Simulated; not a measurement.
Al$_{2}$O$_{3}$:
```
CELL_PARAMETERS angstrom
      4.91204     2.76491     0.00000
     -4.91204     2.76491     0.00000
     -3.09184     0.00000     4.78642
ATOMIC_POSITIONS crystal
  Al 0.15870 0.99421 0.51739
  Al 0.00579 0.84130 0.01739
  Al 0.79958 0.31177 0.49222
  Al 0.68823 0.20042 0.99222
  O  0.30524 0.98078 0.88474
  O  0.01922 0.69476 0.38474
  O  0.87640 0.13100 0.86354
  O  0.86900 0.12360 0.36354
  O  0.76075 0.56594 0.86715
  O  0.43406 0.23925 0.36715
```

This is the PBE-relaxed structure. x, y and z are the axes in which the lattice vectors are written.

### Question
All from PBE in a plane-wave PAW code, unless another level is named. Estimate the formation energy from the elements (no fitted shifts).

### Answer
-277 kJ/mol-atom.

### Question
Next, the electron effective mass?

### Answer
0.38, 0.46, 0.46 mₑ (principal values).

### Question
And the band gap?

### Answer
3.92 eV (smallest direct gap 3.95 eV).

### Question
What about the conduction-band minimum?

### Answer
at Γ.

### Question
What about the valence-band maximum?

### Answer
on the Γ–C line, 17 % of the way from Γ (k = 0.062, 0.062, 0.000 in fractions of the reciprocal vectors).

Space group Cc. The start of the workflow was typed in or built on a structure type; neither database checked (COD, Materials Project) lists it. It is not the phase usual at ambient conditions (space group No. 167). Symmetry was held in the PBE relaxation; its stability against distortions is not shown here. The references are the lowest solids computed at this level, not always the standard phases (solids in place of the gases).

Potentials: the earlier of the program's two PAW sets.
